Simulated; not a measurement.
Ti$_{2}$SiB$_{2}$:
```
Ti2SiB2
1.0
    3.00904     0.00000     0.00000
   -1.50452     2.60590     0.00000
    0.00000     0.00000     7.25068
Ti Si B
2 1 2
Cartesian
  0.00000   1.73727   5.20477
  0.00000   1.73727   2.04591
  0.00000   0.00000   0.00000
  0.00000   0.00000   3.62534
  1.50452   0.86863   3.62534
```

This is the PBE-relaxed structure.

Problem. All from PBE (plane waves, PAW), unless another level is named. Give the electronic character.

Solution. metallic (no gap).

Problem. What about the density of states at the Fermi level?

Solution. 0.25 states/eV per atom (mean over ±0.08 eV).

Problem. Predict the formation energy from the elements (no fitted shifts).

Solution. -0.87 eV/atom.

Space group P-6m2. The start of the workflow was typed in or built on a structure type; neither database checked (COD, Materials Project) lists it. Its standing as an ambient phase is unchecked. The PBE relaxation kept the symmetry of its start; its stability against distortions is not shown here. The run is not spin-polarised. The references are the lowest solids computed at this level, not always the standard phases.

Potentials: the earlier of the program's two PAW sets.
